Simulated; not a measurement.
C in space group P6_3/mmc (No. 194; C on 6h) at seven volumes, PBE (plane waves, PAW), shape and atoms relaxed at each. One row is withheld.

| V (Å³/atom) | P (GPa) | gap on the k-mesh (eV) |
|---|---|---|
| 6.601 | ? | ? |
| 6.818 | 21.82 | 2.32 |
| 7.036 | 10.16 | 2.29 |
| 7.254 | 0.00 | 2.27 |
| 7.471 | -8.84 | 2.25 |
| 7.689 | -16.54 | 2.23 |
| 7.906 | -23.23 | 2.22 |

**Question.** Fit the shown pressures and predict the withheld one.

**Answer.** Third-order Birch–Murnaghan: P = (3/2)B₀(x^(7/2) − x^(5/2))[1 + (3/4)(B′ − 4)(x − 1)] with x = (V₀/V)^(2/3). Least squares on the six rows gives V₀ = 7.254 Å³/atom, B₀ = 315.2 GPa, B′ = 3.60. At V = 6.601, x = 1.0649 and P = 35.21 GPa. The run itself gave 35.22 GPa.

**Question.** Do the same for the gap.

**Answer.** A parabola in y = ln(V/V₀) gives E_g = 2.27 + (-0.7)y + (2)y² eV; at y = -0.0943 that is 2.35 eV. The run gave 2.35 eV.

The start of the workflow was typed in or built on a structure type. Its sites differ from those of the usual phase in this space group: another stacking or structure type. The cell was relaxed with PBE under the symmetry of its start; its stability against distortions is not shown here.

Potentials: the earlier of the program's two PAW sets.
